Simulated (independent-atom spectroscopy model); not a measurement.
**X-ray reflectivity of Co / Sc / Pd / InP**

Simulated: specular X-ray reflectivity by Parratt recursion with Névot-Croce roughness and Henke factors; no beam divergence or background; θ is the grazing angle of incidence, not 2θ. Photon energy 10000 eV; layers from the top.

| layer | density (g/cm³) | thickness (nm) | roughness of its top (nm) |
| --- | --- | --- | --- |
| Co | 8.8 | 7.37 | 0.31 |
| Sc | 2.69 | 16.6 | 0.53 |
| Pd | 11.3 | 2.64 | 0.46 |
| InP | 4.81 | substrate | 0.26 |

```csv
θ (°),log₁₀ R
0.08,-0.02
0.11,-0.03
0.14,-0.04
0.17,-0.06
0.2,-0.08
0.23,-0.36
0.26,-0.13
0.29,-0.20
0.32,-0.48
0.35,-0.65
0.38,-0.46
0.41,-0.58
0.44,-1.08
0.47,-2.31
0.5,-1.34
0.53,-1.29
0.56,-1.75
0.59,-2.15
0.62,-1.69
0.65,-1.69
0.68,-2.26
0.71,-3.08
0.74,-1.93
0.77,-1.73
0.8,-1.92
0.83,-2.65
0.86,-3.40
0.89,-2.39
0.92,-2.30
0.95,-2.63
0.98,-3.52
1.01,-3.16
1.04,-2.88
1.07,-3.14
1.1,-4.69
1.13,-3.46
1.16,-2.99
1.19,-3.00
1.22,-3.34
1.25,-3.71
```

The reflectivity stays below one half from 0.32° on. Away from its ends the grid shows 8 minima deeper than 0.02 in log₁₀ R, and log₁₀ R is -3.7 at 1.25°.
